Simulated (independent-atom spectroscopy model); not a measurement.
X-ray reflectivity of Rh / Pt / SiC

Model calculation of the specular X-ray reflectivity by Parratt recursion with Névot-Croce roughness and Henke factors; no beam divergence or background; θ is the grazing angle of incidence, not 2θ. Photon energy 6930.3 eV; layers from the top.

```
layer  density (g/cm³)  thickness (nm)  roughness of its top (nm)
   Rh            11.07            10.4                       0.74
   Pt            19.15            23.6                       0.31
  SiC             3.21       substrate                       0.83
```

```
θ (°)  log₁₀ R
 0.08    -0.01
 0.11    -0.02
 0.14    -0.03
 0.17    -0.03
  0.2    -0.04
 0.23    -0.05
 0.26    -0.05
 0.29    -0.06
 0.32    -0.07
 0.35    -0.08
 0.38    -0.10
 0.41    -0.11
 0.44    -0.14
 0.47    -0.17
  0.5    -0.22
 0.53    -0.30
 0.56    -0.49
 0.59    -0.99
 0.62    -2.74
 0.65    -1.12
 0.68    -1.00
 0.71    -0.98
 0.74    -1.15
 0.77    -1.45
  0.8    -1.50
 0.83    -1.72
 0.86    -2.53
 0.89    -2.96
 0.92    -2.66
 0.95    -3.56
 0.98    -2.58
 1.01    -2.13
 1.04    -2.13
 1.07    -2.41
  1.1    -2.49
 1.13    -2.26
 1.16    -2.23
 1.19    -2.47
 1.22    -3.03
 1.25    -3.34
 1.28    -3.13
 1.31    -3.30
 1.34    -4.01
 1.37    -3.70
  1.4    -3.29
 1.43    -3.33
 1.46    -3.62
 1.49    -3.47
 1.52    -3.13
 1.55    -3.01
 1.58    -3.12
 1.61    -3.43
 1.64    -3.73
 1.67    -3.68
  1.7    -3.62
 1.73    -3.78
 1.76    -4.19
 1.79    -4.72
 1.82    -4.83
 1.85    -4.98
```

The reflectivity stays below one half from 0.53° on. Away from its ends the grid shows 8 minima deeper than 0.02 in log₁₀ R, and log₁₀ R is -5.0 at 1.85°.
